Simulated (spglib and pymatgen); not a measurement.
```
CELL_PARAMETERS angstrom
      4.97733     0.00000     0.00000
      0.00000     4.97733     0.00000
      0.00000     0.00000     2.92777
ATOMIC_POSITIONS crystal
  Nb 0.50000 0.50000 0.50000
  Nb 0.00000 0.00000 0.00000
  O  0.71183 0.71183 0.00000
  O  0.28817 0.28817 0.00000
  O  0.78817 0.21183 0.50000
  O  0.21183 0.78817 0.50000
```

Compute the reciprocal basis b1, b2, b3 (a_i·b_j = 2π δ_ij).

rows in 1/Å:
```
1.2624  0.0000  0.0000
0.0000  1.2624  0.0000
0.0000  0.0000  2.1461
```

Zone volume 3.420 Å⁻³.

Reduce the Γ-centred 7×7×11 Monkhorst–Pack mesh by symmetry and time reversal: how many points are left?

60 of 539.

Structure: Materials Project mp-2533, relaxed with DFT. (spglib and pymatgen; tolerance 0.01 Å.)
